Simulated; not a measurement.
Question: LuPd3 (Cu3Au type, Pm-3m) is relaxed with DFT-r²SCAN with PAW potentials. What lattice parameters of the conventional cell result?

Answer: a = 4.049 Å.

The first step of the workflow began from a Materials Project structure, measured or hypothetical; the Crystallography Open Database files this formula in space group No. 221, but the cells were not matched. Whether it is the stable phase at ambient conditions was not checked. The cell was relaxed with r²SCAN under the symmetry of its start; its stability against distortions is not shown here. No spin polarisation was allowed. Scalar-relativistic: spin–orbit coupling is off unless named, which matters more the heavier the elements.

Potentials: the later of the program's two PAW sets.
